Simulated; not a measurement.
According to PBEsol (plane waves, PAW), AlP in the CsCl type structure (Pm-3m) relaxes to a = 3.091 Å. P has 8 nearest neighbours from 2.68 Å (cubic). Its formation energy from the elements is 0.047 eV/atom, with no fitted shifts.

Electronic character: metallic (no gap).

An equation-of-state fit gives a bulk modulus of 994 kbar. The relaxed-ion elastic constants in GPa are C11 = 82.7, C12 = 111, C44 = 20.9. The highest mode at Γ lies at 180 cm⁻¹.

The start of the workflow was typed in or built on a structure type; neither database checked (COD, Materials Project) lists it. It is not the phase usual at ambient conditions (space group No. 216). The cell was relaxed with PBEsol under the symmetry of its start. At this level the phase is mechanically unstable. The volume moved by 16 % from the start of the relaxation. As this level gives no gap, shear constants depend on the k-mesh and smearing (Fermi–Dirac, 0.1 eV here). As this level gives no gap, phonon frequencies hold no LO–TO term and depend on the k-mesh and smearing (Fermi–Dirac, 0.1 eV here). The references are the lowest solids computed at this level, not always the standard phases.

Potentials: the earlier of the program's two PAW sets. The files were generated under PBE; for other functionals the program regenerates the frozen cores, and for LDA and PBEsol the local potential too.
